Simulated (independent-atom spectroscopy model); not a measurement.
## Electron-excited X-ray lines of Li₄CrO₄

Material: Li₄CrO₄, density 2.742 g/cm³ (from a DFT-relaxed cell). Calculated thin-foil intensities (RBEB ionisation, xraylib yields and rates) for an ideal detector. Only a fixed set of main lines is modelled (Kα, Kβ; from Sc Lℓ, Lη, Lα, Lβ1-4,6,15, Lγ1-3; from Gd Mα and Mβ, which are rough), and Siegbahn partners within 80 eV are merged at their weighted mean. Lines under 0.5 % are left out.

Conditions: 60 keV beam, spectrum up to 10 keV.

```csv
energy (keV),assignment,relative intensity
0.500,Cr Lℓ,4.1
0.510,Cr Lη,1.2
0.525,"O Kα1,2",100.0
0.572,"Cr Lα1,2",25.7
0.581,Cr Lβ1,8.0
0.652,"Cr Lβ3,4",1.8
5.412,"Cr Kα1,2",40.1
5.947,"Cr Kβ1,3",5.2
```

No peak is listed for Li: its lines are not excited, lie outside the range or fall under the cut.
